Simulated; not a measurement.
A starting guess for CdF2:

```yaml
crystal:
  lattice:
    - [0.00000, 2.69400, 2.69400]
    - [2.69400, 0.00000, 2.69400]
    - [2.69400, 2.69400, 0.00000]
  atoms:
    - { symbol: Cd, position: [0.00000, 0.00000, 0.00000] }
    - { symbol: F, position: [0.25000, 0.25000, 0.25000] }
    - { symbol: F, position: [0.75000, 0.75000, 0.75000] }
```

What pressure does DFT-PBE with PAW potentials find here?

5.5 GPa.

Cell and atoms are relaxed under the start's symmetry. What changes?

The volume grows by 5.3 % and the energy changes by -11 meV/atom; space group Fm-3m. Structure at the end of this first relaxation, on an 8×8×8 k-mesh:
```yaml
crystal:
  lattice:
    - [0.00000, 2.74074, 2.74074]
    - [2.74074, 0.00000, 2.74074]
    - [2.74074, 2.74074, 0.00000]
  atoms:
    - { symbol: Cd, position: [0.00000, 0.00000, 0.00000] }
    - { symbol: F, position: [0.25000, 0.25000, 0.25000] }
    - { symbol: F, position: [0.75000, 0.75000, 0.75000] }
```

The cell was relaxed with PBE under the symmetry of its start.

Potentials: the later of the program's two PAW sets.
